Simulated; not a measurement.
Simulated powder pattern, Cu Kα, λ = 1.54184 Å (kinematic, ideal powder, no thermal factors, no anomalous dispersion; the 30 strongest lines at most, above 1 %, up to 2θ = 90°):

| 2θ (°) | I/Imax (%) |
|---|---|
| 8.63 | 87 |
| 17.30 | 9.9 |
| 26.08 | 1.1 |
| 27.82 | 1.7 |
| 31.73 | 1.0 |
| 37.45 | 100 |
| 37.67 | 67 |
| 38.72 | 11 |
| 41.73 | 4.4 |
| 44.38 | 37 |
| 52.20 | 2.9 |
| 53.65 | 4.2 |
| 54.34 | 24 |
| 55.13 | 4.3 |
| 57.47 | 1.8 |
| 63.54 | 5.5 |
| 67.41 | 8.7 |
| 67.86 | 36 |
| 70.04 | 1.9 |
| 72.68 | 18 |
| 76.28 | 13 |
| 78.70 | 1.8 |
| 79.88 | 5.5 |
| 80.44 | 7.8 |
| 81.10 | 1.5 |
| 88.36 | 9.4 |

The pattern belongs to a structure relaxed with plane-wave PAW r²SCAN.

### Question
Pick the material that matches.
(A) Ag, simple cubic
(B) Ta2Se, P4/nmm (Ta on 2c, Ta on 2c, Se on 2c)
(C) PbSe, zinc blende
(D) WSe2, P6_3/mmc (W on 2c, Se on 4f)

### Answer
B, Ta2Se, P4/nmm (Ta on 2c, Ta on 2c, Se on 2c)

### Question
Give the lattice parameters.

### Answer
a = 3.377 Å, c = 10.250 Å.

The workflow started from a Materials Project entry (that database holds measured and hypothetical structures alike); the Crystallography Open Database files this formula in space group No. 129, but the cells were not matched. Whether it is the stable phase at ambient conditions was not checked. Symmetry was held in the r²SCAN relaxation; whether a distortion lowers the energy is not shown. The run is not spin-polarised. A crystal of weakly bound layers computed without a dispersion correction: the cell and the soft elastic constants depend strongly on that. Scalar-relativistic: spin–orbit coupling is off unless named, which matters more the heavier the elements.

Potentials: the later of the program's two PAW sets.
